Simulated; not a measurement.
In DFT-r²SCAN with PAW potentials, Sb₂Mo in the orthorhombic phase (Cmc2_1; Mo on 4a, Sb on 4a, Sb on 4a) relaxes to a = 3.425 Å, b = 12.873 Å, c = 5.939 Å. Against the elements it lies at 0.078 eV/atom, with no fitted shifts.

Electronic character: metallic (no gap).

Bader charges are Mo +0.34, Sb -0.20 to -0.14 e.

The start of the workflow was typed in or built on a structure type; neither database checked (COD, Materials Project) lists it. Its standing as an ambient phase is unchecked. The cell was relaxed with r²SCAN under the symmetry of its start; whether a distortion lowers the energy is not shown. The run is not spin-polarised. The volume moved by -16 % from the start of the relaxation. The references are the lowest solids computed at this level, not always the standard phases. Scalar-relativistic: spin–orbit coupling is off unless named, which matters more the heavier the elements.

Potentials: the earlier of the program's two PAW sets. The files were generated under PBE; for other functionals the program regenerates the frozen cores, and for LDA and PBEsol the local potential too.
